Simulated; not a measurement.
Input:

NaSnN:
Space group P6₃mc (No. 186); a = b = 3.3315 Å, c = 10.8810 Å, α = β = 90.00°, γ = 120.00°

```json
[
 {"atom": "Sn", "site": "2a", "symmetry": "3m.", "x": "0.0000", "y": "0.0000", "z": "0.0011"},
 {"atom": "Na", "site": "2b", "symmetry": "3m.", "x": "0.3333", "y": "0.6667", "z": "0.2444"},
 {"atom": "N", "site": "2b", "symmetry": "3m.", "x": "0.6667", "y": "0.3333", "z": "0.0991"}
]
```

This is the r²SCAN-relaxed structure.

All from the unnamed program at the r²SCAN level (PAW), unless another level is named. Predict the gap with spin–orbit coupling.

1.46 eV.

What about the HSE06 gap on the r²SCAN cell?

1.72 eV.

Give the valence-band maximum.

on the K–Γ line, 53 % of the way from K.

Space group P6_3mc. The workflow started from an entry of the Crystallography Open Database (COD, 220 K). Whether it is the stable phase at ambient conditions was not checked. The cell was relaxed with r²SCAN under the symmetry of its start; its stability against distortions is not shown here. Scalar-relativistic: spin–orbit coupling is off unless named, which matters more the heavier the elements.

Potentials: the later of the program's two PAW sets.
